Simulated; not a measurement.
Starting cell, TlCl (CsCl type):

```
CELL_PARAMETERS angstrom
      3.90006     0.00000     0.00000
      0.00000     3.90006     0.00000
      0.00000     0.00000     3.90006
ATOMIC_POSITIONS crystal
  Tl 0.00000 0.00000 0.00000
  Cl 0.50000 0.50000 0.50000
```

A phonon eigenvector at Γ is frozen into this cell: atom i moves by Q times the vector below, so Q is the largest atomic displacement, in Å. The cell is held. It is one choice among 3 degenerate patterns.

```
atom      x      y       z
----  -----  -----  ------
Tl1   0.000  0.000   0.173
Cl2   0.000  0.000  -1.000
```

All values below come from PBE (plane waves to 420 eV, PAW, scalar-relativistic). k mesh 9×9×9 (Γ-centred), Fermi-Dirac smearing 0.05 eV. Spin-orbit coupling is left out, though Tl is heavy. TlCl was relaxed with its symmetry unable to fall.

```json
[
 {"Q (Å)": "-0.280", "−dE/dQ from forces (eV/Å)": "0.076"},
 {"Q (Å)": "-0.233", "−dE/dQ from forces (eV/Å)": "0.049"},
 {"Q (Å)": "-0.187", "−dE/dQ from forces (eV/Å)": "0.029"},
 {"Q (Å)": "-0.140", "−dE/dQ from forces (eV/Å)": "0.016"},
 {"Q (Å)": "-0.093", "−dE/dQ from forces (eV/Å)": "0.007"},
 {"Q (Å)": "-0.047", "−dE/dQ from forces (eV/Å)": "0.003"},
 {"Q (Å)": "0.000", "−dE/dQ from forces (eV/Å)": "0.000"},
 {"Q (Å)": "0.047", "−dE/dQ from forces (eV/Å)": "-0.003"},
 {"Q (Å)": "0.093", "−dE/dQ from forces (eV/Å)": "-0.007"},
 {"Q (Å)": "0.140", "−dE/dQ from forces (eV/Å)": "-0.016"},
 {"Q (Å)": "0.187", "−dE/dQ from forces (eV/Å)": "-0.029"},
 {"Q (Å)": "0.233", "−dE/dQ from forces (eV/Å)": "-0.049"},
 {"Q (Å)": "0.280", "−dE/dQ from forces (eV/Å)": "-0.076"}
]
```

Q: What harmonic wavenumber does the curvature at Q = 0 give?

A: 19 cm⁻¹. E″ = 0.05 eV/Å², M = Σ mᵢ|uᵢ|² = 41.6 u, ν̃ = 521.5·√(|E″|/M).

(A displaced cell: forces are minus the slopes of the energy, force constants its curvatures, and phonons follow from these.)
